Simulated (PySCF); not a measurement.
HClZn (SMILES [Cl][ZnH]): values from several kinds of calculation

**Molecular properties.** Dipole moment: 1.88 D (HF/def2-TZVPD, PySCF) [1]. Dipole moment: 1.84 D (ωB97X/def2-TZVPD, PySCF) [1]. Highest occupied level: -12.13 eV (HF/def2-TZVPD, PySCF) [1]. Highest occupied level: -11.39 eV (ωB97X/def2-TZVPD, PySCF) [1]. Mean static polarisability: 36.1 bohr³ (HF/def2-TZVPD, PySCF) [1]. Mean static polarisability: 39.2 bohr³ (ωB97X/def2-TZVPD, PySCF) [1]. Orbital gap: 13.01 eV (HF/def2-TZVPD, PySCF) [1]. Orbital gap: 12.22 eV (ωB97X/def2-TZVPD, PySCF) [1].

[1] gas phase, geometry PBE-D3(BJ)/def2-TZVP.

Levels differ between rows, so values are not all on one footing.
